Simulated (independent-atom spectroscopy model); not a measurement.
X-ray fluorescence of Gd₂Mo₂C₃

Material: Gd₂Mo₂C₃, density 8.539 g/cm³ (from a cell in the Crystallography Open Database). Calculated with the Sherman equation for a thick sample under monochromatic light: primary fluorescence only, ideal detector. Only a fixed set of main lines is modelled (Kα, Kβ; from Sc Lℓ, Lη, Lα, Lβ1-4,6,15, Lγ1-3; from Gd Mα and Mβ, which are rough), and Siegbahn partners within 80 eV are merged at their weighted mean. Lines under 1 keV or 0.3 % are left out.

Conditions: 17.479 keV photons, incidence 45°, take-off 45° from the surface.

```csv
energy (keV),assignment,relative intensity,depth (μm)
1.185,"Gd Mα1,2",0.66,0.36
2.293,"Mo Lα1,2",1.0,0.48
2.395,Mo Lβ1,0.37,0.54
5.362,Gd Lℓ,3.1,2.2
6.050,Gd Lη,1.7,2.8
6.054,"Gd Lα1,2",100.0,2.9
6.687,Gd Lβ4,17.0,3.5
6.713,Gd Lβ1,77.8,3.6
6.832,Gd Lβ3,25.4,3.7
6.867,Gd Lβ6,1.3,3.7
7.102,"Gd Lβ2,15",23.9,4.0
7.790,Gd Lγ1,11.0,2.9
8.098,"Gd Lγ2,3",7.2,2.5
```

The depth is the 1/e sampling depth of each line in this geometry.

No peak is listed for C: its lines are not excited, lie outside the range or fall under the cut.
